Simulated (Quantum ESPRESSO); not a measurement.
Field gradients of Cs(BH)3 from a PBE PAW density (pw.x of a modified build of Quantum ESPRESSO, JTH datasets) with the all-electron reconstruction of Petrilli and co-workers. The input of pw.x:

```
&CONTROL
  calculation = 'scf'
  prefix = 'x'
  pseudo_dir = './pseudo'
  outdir = './out'
  tprnfor = .true.
/
&SYSTEM
  ibrav = 0
  nat = 14
  ntyp = 3
  ecutwfc = 60
  ecutrho = 240
  occupations = 'fixed'
  nbnd = 25
/
&ELECTRONS
  conv_thr = 1e-11
/
ATOMIC_SPECIES
Cs 132.905 Cs.GGA_PBE-JTH.UPF
B 10.810 B.GGA_PBE-JTH.UPF
H 1.008 H.GGA_PBE-JTH.UPF
CELL_PARAMETERS angstrom
    0.000000000000     4.864780000000     4.864780000000
    4.864780000000     0.000000000000     4.864780000000
    4.864780000000     4.864780000000     0.000000000000
ATOMIC_POSITIONS crystal
Cs     0.250000000000     0.250000000000     0.250000000000
Cs     0.750000000000     0.750000000000     0.750000000000
B      0.874260000000     0.125740000000     0.874260000000
B      0.125740000000     0.874260000000     0.125740000000
B      0.874260000000     0.125740000000     0.125740000000
B      0.125740000000     0.874260000000     0.874260000000
B      0.874260000000     0.874260000000     0.125740000000
B      0.125740000000     0.125740000000     0.874260000000
H      0.749920000000     0.749920000000     0.250080000000
H      0.250080000000     0.250080000000     0.749920000000
H      0.250080000000     0.749920000000     0.749920000000
H      0.749920000000     0.250080000000     0.250080000000
H      0.749920000000     0.250080000000     0.749920000000
H      0.250080000000     0.749920000000     0.250080000000
K_POINTS automatic
4 4 4 0 0 0
```
The cell comes from the Materials Project (a computed structure). It is Cs(BH)3 in Fm-3m; whether this form has been observed was not checked. Stability against distortions was not tested.

Vzz is the sum of three terms, each taken along its main axis: the smooth valence density, the ions (nucleus and frozen core) with the augmentation charges of all other spheres, and the all-electron minus smooth density in the atom's own sphere. The split hangs on the datasets.  Cores are frozen. Against all-electron runs on small test molecules, this scheme's |Vzz| missed by +19 % on B, −3 to +1 % on H.

```tsv
site	smooth valence density	ions and other spheres	own sphere	Vzz (a.u.)
B (atoms 3, 4, 5, 6, 7, 8)	-0.364	0.337	(withheld)	(withheld)
H (atoms 9, 10, 11, 12, 13, 14)	-0.330	0.524	(withheld)	(withheld)
```

Complete the blanks.


- B (atoms 3, 4, 5, 6, 7, 8), own sphere: -0.050
- B (atoms 3, 4, 5, 6, 7, 8), Vzz (a.u.): -0.077
- H (atoms 9, 10, 11, 12, 13, 14), own sphere: -0.001
- H (atoms 9, 10, 11, 12, 13, 14), Vzz (a.u.): 0.193
